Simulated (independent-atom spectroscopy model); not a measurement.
**Electron backscattering and penetration of Li₄Nb₅V₃O₁₆**

Material: Li₄Nb₅V₃O₁₆, density 4.651 g/cm³ (from a DFT-relaxed cell). Monte Carlo simulation with 6000 electron tracks, free-atom Dirac elastic cross sections and the Joy-Luo stopping power; no straggling, secondaries or channelling.

Input settings:

```yaml
task: "sem"
elements: ["Li", "Nb", "V", "O"]
counts: [4, 5, 3, 16]
density: 4.651   # g/cm^3
beam_energy: [10, 20, 30]   # keV
tilt: 60   # deg
```

Beam tilt 60° from the normal.

| beam (keV) | backscatter coefficient | mean exit energy / beam energy | depth holding 99 % of tracks (nm) | median deposition depth (nm) | radius holding 90 % of exits (nm) |
| --- | --- | --- | --- | --- | --- |
| 10 | 0.45 | 0.75 | 540 | 150 | 360 |
| 20 | 0.48 | 0.77 | 1700 | 460 | 1100 |
| 30 | 0.48 | 0.77 | 3500 | 930 | 2300 |

Run: 1.6 s of CPU time on 1 thread of Intel(R) Xeon(R) Processor @ 2.60GHz (shared host), peak memory 0.87 GiB.
